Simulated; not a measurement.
**Two inputs for SnO2 with Mn replacing Sn**

This input was run with an electronic-structure code:

```yaml
crystal:
  lattice:
    - [-4.738, 4.738, 3.1865]
    - [4.738, -4.738, 3.1865]
    - [4.738, 4.738, -3.1865]
  atoms:
    - { symbol: Mn, position: [0.0, 0.0, 0.0], spin: 3.0 }
    - { symbol: Sn, position: [0.5, 0.5, 0.0] }
    - { symbol: Sn, position: [0.5, 0.0, 0.5] }
    - { symbol: Sn, position: [0.0, 0.5, 0.5] }
    - { symbol: Sn, position: [0.5, 0.5, 0.5] }
    - { symbol: Sn, position: [0.0, 0.0, 0.5] }
    - { symbol: Sn, position: [0.0, 0.5, 0.0] }
    - { symbol: Sn, position: [0.5, 0.0, 0.0] }
    - { symbol: O, position: [0.15355, 0.15355, 0.3071] }
    - { symbol: O, position: [0.65355, 0.65355, 0.3071] }
    - { symbol: O, position: [0.65355, 0.15355, 0.8071] }
    - { symbol: O, position: [0.15355, 0.65355, 0.8071] }
    - { symbol: O, position: [0.65355, 0.34645, 0.5] }
    - { symbol: O, position: [0.15355, 0.84645, 0.5] }
    - { symbol: O, position: [0.15355, 0.34645, 0.0] }
    - { symbol: O, position: [0.65355, 0.84645, 0.0] }
    - { symbol: O, position: [0.34645, 0.34645, 0.6929] }
    - { symbol: O, position: [0.84645, 0.84645, 0.6929] }
    - { symbol: O, position: [0.84645, 0.34645, 0.1929] }
    - { symbol: O, position: [0.34645, 0.84645, 0.1929] }
    - { symbol: O, position: [0.34645, 0.65355, 0.5] }
    - { symbol: O, position: [0.84645, 0.15355, 0.5] }
    - { symbol: O, position: [0.84645, 0.65355, 0.0] }
    - { symbol: O, position: [0.34645, 0.15355, 0.0] }
magnetization:
  spin_polarized: true
kpoints:
  mp_grid: { grid: [4, 4, 4], shift: [0.5, 0.5, 0.5] }
scf:
  occupations: { method: fermi_dirac, width: 0.01 }
  mixing: { preconditioner: resta }
hamiltonian:
  xc: pbe
  pseudopotentials: { kind: paw }
output:
  forces: true
  stress: true
  populations: true
  efg:
    quadrupole_moments_barn: { Mn: 0.33, Sn: -0.132, O: -0.02558 }
    contact_densities: true
  write_density: true
  write_potential: true
  elf: true
  volumetric_format: npy
total_charge: 1
```

The quadrupole moment typed for Sn is that of the 23.9 keV Mössbauer state of ¹¹⁹Sn; the ground state has I = 1/2 and no quadrupole moment.

It converged. Of its output the block on the nuclei alone is shown, without the SCF iterations, energies, forces and stress (one atom of each set):

```
--- PAW observables at the nuclei: V_zz in 10²¹ V/m², potentials from the cell's mean, atoms counted from 1 ---
  atom   1  Mn V_zz =    +1.404379   η = 0.2402   by run symmetry: allowed   C_q = +11.2061 MHz
            electrostatic potential = -3028.507554 V   contact ρ = 87794.746743 e/Å³   contact ρ_s (e/Å³): all electrons -2.382917, valence +4.038777
  atom   2  Sn V_zz =    -5.521520   η = 0.9277   by run symmetry: allowed   C_q = +17.6233 MHz
            electrostatic potential = -8173.993911 V   contact ρ = 1236234.108924 e/Å³   contact ρ_s (e/Å³): all electrons +1.749171, valence +1.726502
  atom   3  Sn V_zz =    -5.832595   η = 0.8027   by run symmetry: allowed   C_q = +18.6162 MHz
            electrostatic potential = -8174.028388 V   contact ρ = 1236232.045523 e/Å³   contact ρ_s (e/Å³): all electrons +0.043459, valence +0.042827
  atom   5  Sn V_zz =    +5.437343   η = 0.9643   by run symmetry: allowed   C_q = -17.3546 MHz
            electrostatic potential = -8174.020761 V   contact ρ = 1236233.335228 e/Å³   contact ρ_s (e/Å³): all electrons +0.298182, valence +0.294375
  atom   7  Sn V_zz =    -5.958015   η = 0.6815   by run symmetry: allowed   C_q = +19.0165 MHz
            electrostatic potential = -8173.971100 V   contact ρ = 1236233.029125 e/Å³   contact ρ_s (e/Å³): all electrons +0.552089, valence +0.544652
  atom   9  O  V_zz =    -9.231088   η = 0.5121   by run symmetry: allowed   C_q = +5.7096 MHz
            electrostatic potential = -626.201145 V   contact ρ = 2157.940726 e/Å³   contact ρ_s (e/Å³): all electrons +0.038187, valence +0.054912
  atom  10  O  V_zz =    -8.784138   η = 0.2491   by run symmetry: allowed   C_q = +5.4332 MHz
            electrostatic potential = -626.396869 V   contact ρ = 2157.310837 e/Å³   contact ρ_s (e/Å³): all electrons +0.058049, valence +0.059896
  atom  11  O  V_zz =    -8.508604   η = 0.1081   by run symmetry: allowed   C_q = +5.2628 MHz
            electrostatic potential = -626.406366 V   contact ρ = 2157.319494 e/Å³   contact ρ_s (e/Å³): all electrons +0.002593, valence -0.021529
  atom  13  O  V_zz =    -8.807928   η = 0.1321   by run symmetry: allowed   C_q = +5.4479 MHz
            electrostatic potential = -626.473751 V   contact ρ = 2157.236282 e/Å³   contact ρ_s (e/Å³): all electrons +0.025685, valence +0.040773
  atom  15  O  V_zz =    -8.860452   η = 0.3970   by run symmetry: allowed   C_q = +5.4804 MHz
            electrostatic potential = -626.124145 V   contact ρ = 2158.004098 e/Å³   contact ρ_s (e/Å³): all electrons +0.026427, valence -0.016014
```

Task: Can these gradients be trusted, and how do they compare with a run on standard settings?

Result: Only as results of these settings. Against the standard input the change is `kpoints.mp_grid.shift`: not typed → [0.5, 0.5, 0.5]; `scf.mixing.preconditioner`: not typed → resta; `total_charge`: not typed → 1. A site carries the number of its first atom; V_zz in 10²¹ V/m².

| site | atom | V_zz standard | η standard | V_zz here | η here |
| --- | --- | --- | --- | --- | --- |
| Mn | 1 | 1.21 | 0.87 | 1.40 | 0.24 |
| Sn2 | 2 | -5.56 | 0.82 | -5.52 | 0.93 |
| Sn3 | 3 | -5.70 | 0.85 | -5.83 | 0.80 |
| Sn5 | 5 | -5.47 | 0.92 | 5.44 | 0.96 |
| Sn7 | 7 | -5.64 | 0.81 | -5.96 | 0.68 |
| O9 | 9 | -11.45 | 0.39 | -9.23 | 0.51 |
| O10 | 10 | -10.59 | 0.19 | -8.78 | 0.25 |
| O11 | 11 | -10.49 | 0.09 | -8.51 | 0.11 |
| O13 | 13 | -10.52 | 0.10 | -8.81 | 0.13 |
| O15 | 15 | -11.33 | 0.29 | -8.86 | 0.40 |

The largest change of V_zz along a kept axis is on O15, from -11.33 to -8.86. In per cent, |V_zz| changes by -1 to +6 on Sn, -22 to -16 on O (all sites that start above 2, bar those whose gradient vanishes or changes sign or whose main axis turns by over 40°). Where |V_zz| stays above 0.1 and the axes keep their order, η moves most on Mn, from 0.87 to 0.24. On Sn5 the largest principal value lies along another axis in the second run, so the two V_zz can't be compared directly. The changed cell holds a charge of +1 on a uniform background, so it isn't the same centre. The gap no longer holds the Fermi energy in the changed run, so its gradients also hang on the k-mesh and the smearing. SCF iterations: 12 and 24.

On the reference run: The defect repeats with the cell of 24 atoms, so it feels its images: sites between two images don't show the values beside a lone defect, and zeros or small values of η there can come from the images' arrangement. O and Sn carry a gradient in the pure host already, so the values there aren't the defect's effect alone. Without spin–orbit coupling (the program notes it for Sn) the gradients can shift by some per cent, and by up to a factor of two as the program warns. The cell keeps the host's lattice, and with the defect in it the PBE pressure is 6 GPa. The neighbours have not yet relaxed around the defect (largest force 2.1 eV/Å), and relaxing can change the values around it severalfold.

Of two timed runs behind this (inputs of 24 atoms), the shorter took 36 s of wall time and the longer 45 s, on 4 threads of AMD EPYC 7B13 (Zen 3). Launch command: `dft run input.yaml --threads 4 --pin off --max-ram 8192MiB --backend cpu --events-out ev --progress --plain --runs-dir out`. The machines were shared with other jobs. The program was a development build.
